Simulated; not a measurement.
## Solid C2H3Cl3: from lattice energy to sublimation

Computed with DFT PBE+D3(BJ), scalar-relativistic, plane waves, PAW.

Plane waves to 420 eV, a k mesh through Γ of 4×4×2 on the computed 32-atom cell and Gaussian smearing (0.02 eV); no spin polarisation.

Relaxed primitive cell: a = 5.12 Å, b = 8.58 Å, c = 11.54 Å, α = 90.00°, β = 92.36°, γ = 90.00°.

The relaxed cell holds 4 C2H3Cl3 at 126.7 Å³ each. Per molecule the crystal lies 0.5922 eV below the molecule frozen in its crystal shape, and that shape lies 0.0062 eV above the relaxed free molecule.

Problem. Put the lattice energy together, estimate the enthalpy of sublimation and the cohesive energy density, and say what binds the crystal.

Solution. E_latt = −0.5922 + 0.0062 = -0.5860 eV = -56.5 kJ/mol: the molecule pays 1.0 % of its binding as strain. For rigid molecules with classical lattice modes the gas has 3 RT of translation and rotation plus RT of pV, the crystal 6 RT in its lattice modes, so ΔH_sub ≈ −E_latt − 2RT = 56.5 − 5.0 = 51.5 kJ/mol at 298 K (a solid that melts lower is measured colder, with a smaller RT term). The cohesive energy density is −E_latt per molar volume, 56.5 kJ/mol / 76.3 cm³/mol = 741 MPa, and its root, 27 MPa^½, is the solid's counterpart of a solubility parameter (the liquid's is smaller). The D3 term adds -0.515 eV between molecules, 87 % of the binding at this geometry: the functional alone binds little or not at all here. The share depends on the functional that the correction is paired with. The Kohn–Sham gap is 5.67 eV in the free molecule, 5.67 eV in the molecule frozen in its crystal shape and 4.96 eV on the crystal's mesh. From the frozen molecule to the crystal it shows a narrowing, by band width and the neighbours' field; the polarisation that lowers true ionisation gaps in solids isn't in these levels.

Quantum lattice modes, thermal expansion and changes of the internal vibrations are left out, each worth up to a few kJ/mol.

Cost: 3 runs of about 11 core-minutes in all, on Arm Neoverse V1 (shared hosts).